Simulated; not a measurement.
Here is the system:

LaSi$_{2}$Ni$_{2}$:
```xyz
5
Lattice="-2.0600 2.0600 4.8448 2.0600 -2.0600 4.8448 2.0600 2.0600 -4.8448" Properties=species:S:1:pos:R:3 pbc="T T T"
La     0.0000     0.0000     0.0000
Si     0.0000     0.0000     6.1335
Si     0.0000     0.0000     3.5560
Ni     2.0600     0.0000     2.4224
Ni     0.0000     2.0600     2.4224
```

This is the PBE-relaxed structure.

Task: All from the unnamed program at the PBE level (PAW), unless another level is named. Give the electronic character.

Result: metallic (no gap).

Task: Next, the density of states at the Fermi level?

Result: 0.70 states/eV per atom (mean over ±0.08 eV).

Task: Predict the formation energy from the elements (no fitted shifts).

Result: -0.78 eV/atom.

Space group I4/mmm. The workflow started from a Materials Project entry (that database holds measured and hypothetical structures alike); the Crystallography Open Database files this formula in space group No. 139, but the cells were not matched. Its standing as an ambient phase is unchecked. Symmetry was held in the PBE relaxation; whether a distortion lowers the energy is not shown. No spin polarisation was allowed. The references are the lowest solids computed at this level, not always the standard phases. Scalar-relativistic: spin–orbit coupling is off unless named, which matters more the heavier the elements.

Potentials: the later of the program's two PAW sets.
